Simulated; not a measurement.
Relaxed-ion elastic tensor of ReC (CsCl type, space group No. 221) in GPa (Voigt order), plane-wave PAW PBEsol; density 17.30 g/cm³, 9.51 Å³ per atom.

```tsv
	1	2	3	4	5	6
1	1050	118	118	0.0	0.0	0.0
2	118	1050	118	0.0	0.0	0.0
3	118	118	1050	0.0	0.0	0.0
4	0.0	0.0	0.0	80.3	0.0	0.0
5	0.0	0.0	0.0	0.0	80.3	0.0
6	0.0	0.0	0.0	0.0	0.0	80.3
```

Q: Is the crystal mechanically stable?

A: Yes: the smallest eigenvalue of C is 80.3 GPa.

Q: Work out the Voigt, Reuss and Hill averages.

A: K_V = 430, K_R = 430, K_H = 430; G_V = 235, G_R = 120, G_H = 178 GPa.

Q: Give Young's modulus, Poisson's ratio, Pugh's ratio and the universal anisotropy index.

A: E = 9KG/(3K + G) = 469 GPa; ν = 0.32; K/G = 2.42 (ductile by the Pugh limit of 1.75); A_U = 5G_V/G_R + K_V/K_R − 6 = 4.80.

Q: Estimate the sound speeds and the Debye temperature.

A: v_l = √((K + 4G/3)/ρ) = 6210 m/s, v_t = √(G/ρ) = 3210 m/s, mean 3590 m/s; Θ = (h/k)(3n/4πV)^(1/3) v_m = 504 K.

Q: Give the Zener ratio and Young's modulus along [100], [110] and [111].

A: A = 2C44/(C11 − C12) = 0.17; 1/E = S11 − 2(S11 − S12 − S44/2)Γ with Γ = 0, 1/4, 1/3 gives 1030, 282, 227 GPa.

Q: Solve the Christoffel equation for the three sound speeds along [100], [110], [111].

A: Eigenvalues of C_ijkl n_j n_l equal ρv². In km/s, slowest first: [100] 2.15, 2.15, 7.80; [110] 2.15, 5.20, 6.20; [111] 4.42, 4.42, 5.57.

Space group Pm-3m (CsCl type). A made-up cell: these elements were put on the sites of a structure type; neither database checked (COD, Materials Project) lists it. Whether it is the stable phase at ambient conditions was not checked. The cell was relaxed with PBEsol under the symmetry of its start. At this level the phase is dynamically unstable (imaginary phonons). The run is not spin-polarised. As this level gives no gap, shear constants depend on the k-mesh and smearing (Fermi–Dirac, 0.1 eV here). On the denser mesh and wider smearing of the elastic run this cell carries a stress of 0.4 GPa. Scalar-relativistic: spin–orbit coupling is off unless named, which matters more the heavier the elements.

Potentials: the earlier of the program's two PAW sets. The files were generated under PBE; for other functionals the program regenerates the frozen cores, and for LDA and PBEsol the local potential too.
